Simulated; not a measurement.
Values for one crystal, relaxed and computed with an electronic-structure code at the PBE level (PAW); other levels are named.

- Volume per atom = 17.07 Å³
- Band gap = 6.26 eV (smallest direct gap 6.26 eV)
- Static dielectric constant ε0 (ions relaxed, cell fixed) = 15.5
- Poisson's ratio = 0.24
- Electronic dielectric constant ε∞ (DFPT) = 2.94
- Zone-centre stability = no imaginary mode at Γ
- Dynamical stability on the path = stable (no imaginary branch)

Task: Pick the material that matches.
(A) MgSe, rock salt
(B) LiCl, rock salt
(C) KI, rock salt
(D) CsPbCl3, cubic perovskite

Result: B, LiCl, rock salt

Space group Fm-3m (rock salt). The cell was relaxed with PBE under the symmetry of its start.

Potentials: the later of the program's two PAW sets.
